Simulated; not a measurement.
An input:

Input:
```yaml
crystal:
  lattice:
    - [4.3973913727, 0.0, 0.0]
    - [-2.1986956863, 3.8082526391, 0.0]
    - [0.0, 0.0, 5.4202790884]
  atoms:
    - { symbol: Ti, position: [0.0, 0.0, 0.0] }
    - { symbol: Ti, position: [0.0, 0.0, 0.5] }
    - { symbol: Ga, position: [0.3333333333, 0.6666666667, 0.75] }
    - { symbol: Ga, position: [0.6666666667, 0.3333333333, 0.25] }
    - { symbol: Pd, position: [0.3333333333, 0.6666666667, 0.25] }
    - { symbol: Pd, position: [0.6666666667, 0.3333333333, 0.75] }
kpoints:
  mp_grid: { grid: [11, 11, 8] }
  band_path:
    path:
      - [[0.0, 0.0, 0.0], [0.5, 0.0, 0.0], [0.3333333333, 0.3333333333, 0.0], [0.0, 0.0, 0.0], [0.0, 0.0, 0.5], [0.5, 0.0, 0.5], [0.3333333333, 0.3333333333, 0.5], [0.0, 0.0, 0.5]]  # Γ-M-K-Γ-A-L-H-A
      - [[0.5, 0.0, 0.5], [0.5, 0.0, 0.0]]  # L-M
      - [[0.3333333333, 0.3333333333, 0.5], [0.3333333333, 0.3333333333, 0.0]]  # H-K
    npoints: 12
hamiltonian:
  xc: r2scan
  pseudopotentials: { paw: { folder: ./paw }, kind: paw }
scf:
  n_extra_bands: 12
  convergence: { dr2_threshold: 0.0000000001 }
  occupations: { method: gaussian, width: 0.1 }
checkpoint: { write: metal.run }
output:
  forces: true
  stress: true
  eigenvalues: true
  cutoff_correction: 700 eV
  dos:
    e_range: [-15.0, 12.0]
    de: 0.05
    nscf_kmesh: { grid: [16, 16, 12] }
    projected: { site_lists: { cell: [Ga, Pd, Ti] } }
```

Task: How many symmetry operations and irreducible k-points will the run report?

Result: 24 operations, 80 of 968 k-points.

Task: With a cutoff of 500 eV, how many plane waves at Γ?

Result: 2263.

It took roughly 2.3 core-minutes on shared server cores.

Space group P6_3/mmc. The first step of the workflow began from a Materials Project structure, measured or hypothetical; the Crystallography Open Database copy checked does not list it. With Ga and Pd taken as one species the cell has the higher symmetry P6/mmm, so it may be an ordered model of a mixed-site phase. Its standing as an ambient phase is unchecked. Symmetry was held in the r²SCAN relaxation; whether a distortion lowers the energy is not shown. The run is not spin-polarised.

Potentials: the earlier of the program's two PAW sets. The files were generated under PBE; for other functionals the program regenerates the frozen cores, and for LDA and PBEsol the local potential too.

The program is a plane-wave DFT code.
